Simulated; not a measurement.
CoC6 (Amm2), relaxed with PBEsol (plane waves, PAW): a = 3.4468 Å, b = 7.4777 Å, c = 4.3396 Å, α = β = γ = 90.00°.

ΔH_f (eV/atom): 0.39
spin order, net moment (μB/atom): ferromagnetic; net 0.14

Problem. The same phase is relaxed and computed with r²SCAN in the same code. What are the cell and these values now?

Solution. a = 3.5268 Å, b = 7.4709 Å, c = 4.3354 Å, α = 90.00°, β = 90.00°, γ = 90.00°.

* **ΔH_f (eV/atom)**: 0.43
* **spin order, net moment (μB/atom)**: ferromagnetic; net 0.16

Spin orders computed, not proven ground states: CoC6, Amm2 (Pearson symbol oS14) with PBEsol ferromagnetic; CoC6, Amm2 (Pearson symbol oS14) with r²SCAN ferromagnetic. Typed or built starts, not in the databases checked: CoC6, Amm2 (Pearson symbol oS14). All cells were relaxed under the symmetry of their starts (and spin orders); stability against distortions was not tested throughout.

Potentials: the earlier of the program's two PAW sets. The files were generated under PBE; for other functionals the program regenerates the frozen cores, and for LDA and PBEsol the local potential too.

The program is a plane-wave DFT code.

Formation energies count from the lowest solids of the elements computed at the same level, not from gases.
